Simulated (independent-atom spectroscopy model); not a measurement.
Calculated: specular X-ray reflectivity by Parratt recursion with Névot-Croce roughness and Henke factors; no beam divergence or background; θ is the grazing angle of incidence, not 2θ. Photon energy 8047.8 eV (λ = 1.5406 Å).

Task: A film of SnO₂ lies on GaAs (density 5.32 g/cm³, roughness 0.16 nm). What thickness, density and surface roughness give this curve?

(θ (°), log₁₀ R): (0.070, -0.02), (0.090, -0.02), (0.110, -0.03), (0.130, -0.03), (0.150, -0.04), (0.170, -0.04), (0.190, -0.05), (0.210, -0.06), (0.230, -0.07), (0.250, -0.08), (0.270, -0.10), (0.290, -0.12), (0.310, -0.16), (0.330, -0.26), (0.350, -0.54), (0.370, -0.74), (0.390, -1.02), (0.410, -1.10), (0.430, -1.24), (0.450, -1.48), (0.470, -1.49), (0.490, -1.55), (0.510, -1.77), (0.530, -1.88), (0.550, -1.83), (0.570, -1.92), (0.590, -2.13), (0.610, -2.20), (0.630, -2.13), (0.650, -2.20), (0.670, -2.40), (0.690, -2.50), (0.710, -2.41), (0.730, -2.42), (0.750, -2.60), (0.770, -2.76), (0.790, -2.70), (0.810, -2.64), (0.830, -2.75), (0.850, -2.96), (0.870, -2.99), (0.890, -2.88), (0.910, -2.89), (0.930, -3.07), (0.950, -3.24), (0.970, -3.15), (0.990, -3.07), (1.010, -3.15), (1.030, -3.37), (1.050, -3.44)

Result: The curve was made with thickness 45 nm, density 6.18 g/cm³ and roughness 0.46 nm. In a fit the fringe spacing fixes the thickness, the fringe contrast, and the critical angle where the film's is the higher one, the density, and the decay at high angle the roughness. Three successive clear minima on this grid, from 0.77° to 0.95°, give λ/(2Δsin θ) ≈ 49 nm without a refraction correction.
